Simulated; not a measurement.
WN2 in space group Fd-3m (No. 227; W on 8b, N on 16d) at seven volumes, HSE06 (plane waves, PAW), scaled uniformly. One row is withheld.

| V (Å³/atom) | P (GPa) | gap on the k-mesh (eV) |
|---|---|---|
| 23.111 | 15.52 | 1.71 |
| 23.873 | 9.56 | 1.61 |
| 24.635 | 4.43 | 1.51 |
| 25.397 | 0.00 | 1.42 |
| 26.159 | -3.82 | 1.33 |
| 26.921 | -7.11 | 1.25 |
| 27.683 | ? | ? |

Fit the shown pressures and predict the withheld one.

Third-order Birch–Murnaghan: P = (3/2)B₀(x^(7/2) − x^(5/2))[1 + (3/4)(B′ − 4)(x − 1)] with x = (V₀/V)^(2/3). Least squares on the six rows gives V₀ = 25.397 Å³/atom, B₀ = 136.8 GPa, B′ = 3.91. At V = 27.683, x = 0.9442 and P = -9.96 GPa. The run itself gave -9.95 GPa.

Do the same for the gap.

A parabola in y = ln(V/V₀) gives E_g = 1.42 + (-3.0)y + (1)y² eV; at y = 0.0862 that is 1.17 eV. The run gave 1.17 eV.

The workflow started from a Materials Project entry (that database holds measured and hypothetical structures alike); the Crystallography Open Database copy checked does not list it. Whether it is the stable phase at ambient conditions was not checked. The cell was relaxed with HSE06 under the symmetry of its start; whether a distortion lowers the energy is not shown. No spin polarisation was allowed. Spin–orbit coupling is left out wherever it is not named.

Potentials: the later of the program's two PAW sets.
